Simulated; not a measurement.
ThCoSi in the BaPtSb-type structure

The computed numbers are results of PBEsol, scalar-relativistic (collinear spin) in a plane-wave PAW code at 420 eV, Γ-centred 10×10×8 mesh, 0.05 eV Gaussian smearing; PAW files: the program's generated set soft_2.

```cif
data_structure
_symmetry_space_group_name_H-M 'P 1'
_symmetry_Int_Tables_number 1
_cell_length_a 3.9909
_cell_length_b 3.9909
_cell_length_c 4.0590
_cell_angle_alpha 90.000
_cell_angle_beta 90.000
_cell_angle_gamma 120.000
_cell_volume 55.99
loop_
_atom_site_label
_atom_site_type_symbol
_atom_site_fract_x
_atom_site_fract_y
_atom_site_fract_z
_atom_site_occupancy
Th1 Th 0.00000 0.00000 0.00000 1
Co1 Co 0.66667 0.33333 0.50000 1
Si1 Si 0.33333 0.66667 0.50000 1
```

The start was a prototype's sites filled with these elements, not a measured cell.

Magnetic state: non-magnetic, site spin moments none.

The cell above was scaled in volume, and shape and atoms were relaxed at each volume within its symmetry. Energies are counted from the cell above.

| V (Å³/atom) | ΔE (meV/atom) | P (GPa) |
| --- | --- | --- |
| 17.92 | 13.5 | 6.0 |
| 18.29 | 3.2 | 2.9 |
| 18.66 | 0.0 | 0.0 |
| 19.04 | 3.1 | -2.6 |
| 19.41 | 11.9 | -4.9 |

(1) What do the points give for the equilibrium volume, the bulk modulus and its pressure derivative (third-order Birch–Murnaghan)?

Answer:

(1) V0 = 18.66 Å³/atom, B0 = 136 GPa, B0′ = 4.2.

B0·V0 = 135.7 GPa × 18.66 Å³ = 15.81 eV/atom sets the scale: near the minimum ΔE ≈ ½ B0 V0 x², with x = V/V0 − 1, and a pressure of 1.4 GPa squeezes the volume by about 1 %. At the ends of the curve: x = −4.0 % predicts 12.5 meV/atom and the run gives 13.5; x = +4.0 % predicts 12.8 meV/atom and the run gives 11.9. Compression costs more and expansion less than the parabola says, since the crystal stiffens as it shrinks; B0′ measures that.

For elements this heavy, spin–orbit coupling would shift levels and gaps; it isn't included here. The starting moments died out; a magnetic state reached from other starts isn't excluded. The run is a metal.

Cost: 5 of the runs behind this (inputs of 3 atoms) needed 18 to 31 s of wall time each (median 22 s), on 4 threads of Arm Neoverse V1. Launch command: `dft run input.yaml --threads 4 --pin off --max-ram 4096MiB --backend cpu --events-out ev --progress --plain --runs-dir out`. The hosts were shared with other jobs. The program was a development build.
